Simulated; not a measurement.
The relaxed structure here is a generated cell of PtSe2: the first start was made by a random draw of sites in a space group, and the end was not matched to a known phase here, so it may be hypothetical. Known forms of PtSe2 include space group No. 164.

The end point of a relaxation of PtSe2. Space group P4₂/mnm (No. 136), rutile type. Computed with r2SCAN (plane waves to 500 eV, PAW, scalar-relativistic).

```xyz
6
Lattice="5.7371 0.0000 0.0000 0.0000 5.7371 0.0000 0.0000 0.0000 3.9844" Properties=species:S:1:pos:R:3 pbc="T T T"
Pt     0.0000     0.0000     1.9922
Pt     2.8686     2.8686     0.0000
Se     3.9623     3.9623     1.9922
Se     1.7748     1.7748     1.9922
Se     1.0937     4.6434     0.0000
Se     4.6434     1.0937     0.0000
```

```yaml
volume_per_atom: 21.86 Å³
density: 8.94 g/cm³
band_gap: zero (metallic)
Density of states at the Fermi level: about 1.1 states/eV/atom (0.05 eV Fermi–Dirac broadening, 8×8×12 k-mesh)
shortest_distances: Pt–Se 2.51 Å; Se–Se 3.09 Å
k-mesh: 8×8×12
```

Band energies at high-symmetry points (eV from the Fermi level; labels of this space group; no spin-orbit coupling), from −5 eV up to 4.8 eV:

| point | energies |
|---|---|
| Γ | -3.60 -3.60 -3.53 -3.45 -3.43 -3.35 -3.23 -3.23 -1.59 -0.97 -0.69 0.21 0.21 0.49 2.50 2.63 2.63 3.94 |
| X | -4.89 -4.89 -4.39 -4.39 -4.04 -4.04 -2.84 -2.84 -1.77 -1.77 -1.28 -1.28 -0.55 -0.55 2.27 2.27 2.28 2.28 |
| M | -4.10 -4.10 -3.59 -3.59 -3.51 -3.51 -3.08 -3.08 -2.32 -2.32 -1.10 -1.10 -0.12 -0.12 0.33 0.33 2.48 2.48 |
| Z | -4.28 -4.28 -4.12 -4.12 -3.38 -3.38 -2.60 -2.60 -0.97 -0.97 -0.06 -0.06 0.32 0.32 0.87 0.87 |
| R | -4.52 -4.52 -4.51 -4.51 -3.57 -3.57 -3.35 -3.35 -3.30 -3.30 -1.37 -1.37 -0.92 -0.92 -0.06 -0.06 3.48 3.48 |
| A | -4.28 -4.28 -3.69 -3.69 -3.34 -3.34 -2.42 -2.42 -0.33 -0.33 -0.16 -0.16 1.05 1.05 1.13 1.13 4.77 4.77 |

No spin polarisation in the result. A magnetic state may lie lower.

The run could not lose the symmetry of its start, so the end can be a saddle point.
